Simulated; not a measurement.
DyHSe:
```yaml
crystal:
  lattice:
    - [3.82561, 0.00000, 0.00000]
    - [-1.91280, 3.31307, 0.00000]
    - [0.00000, 0.00000, 3.91215]
  atoms:
    - { symbol: Dy, position: [0.00000, 0.00000, 0.00000] }
    - { symbol: H, position: [0.33333, 0.66667, 0.00000] }
    - { symbol: Se, position: [0.66667, 0.33333, 0.50000] }
```

Relaxed with r²SCAN. Special points in fractions of this cell's reciprocal vectors: Γ (0.000, 0.000, 0.000); M (0.500, 0.000, 0.000); K (0.333, 0.333, 0.000); A (0.000, 0.000, 0.500); L (0.500, 0.000, 0.500); H (0.333, 0.333, 0.500).

List the band energies nearest the valence-band maximum at these points for DFT-r²SCAN with PAW potentials.

In eV from the valence-band maximum; about four levels below and three above (degenerate sets whole), none deeper than 8.9 eV; points with the same levels are listed once.

```tsv
k	below	above
Γ ↑	-3.67 -1.74 -1.69 -1.69	1.83 4.23 4.23
M ↑	-3.84 -2.59 -2.30 -1.52	3.18 3.59 4.92
K ↑	-4.17 -3.74 -2.56 -0.82	2.25 3.28 3.59
A ↑	-3.75 -1.28 -1.28 0.00	2.09 2.09 4.06 4.06
L ↑	-3.84 -3.82 -3.28 -2.55	4.09 5.49 5.53
H ↑	-3.83 -3.79 -3.23 -2.70	4.36 4.79 5.68
Γ ↓	-1.66 -1.66 -1.30 -0.89	0.13 0.13 1.28 1.28
M ↓	-2.26 -1.82 -1.38 -1.19	0.19 0.24 1.11
K ↓	-2.65 -1.39 -1.39 -1.18	0.17 0.34 1.16
A ↓	-1.52 -1.52 -1.48 -1.30 -0.67	0.45 0.45 1.31 1.31
L ↓	-3.16 -2.47 -1.44 -1.40	0.17 0.22 1.28
H ↓	-3.14 -2.53 -1.44 -1.42	0.13 0.21 1.27
```

Space group P-6m2. The first step of the workflow began from a Materials Project structure, measured or hypothetical; the Crystallography Open Database copy checked does not list it. Whether it is the stable phase at ambient conditions was not checked. The r²SCAN relaxation kept the symmetry of its start; whether a distortion lowers the energy is not shown. The run started spin-polarised and the final state is ferromagnetic, the only order run, not a proven ground state. The cell computed holds one magnetic atom, so no antiferromagnetic order was within reach. The 4f shell is in the valence, and the state reached may lie above the lowest one. Other orbital occupations within this spin state were not tried. No Hubbard U is applied. Scalar-relativistic: spin–orbit coupling is off unless named, which matters more the heavier the elements.

Potentials: the later of the program's two PAW sets.
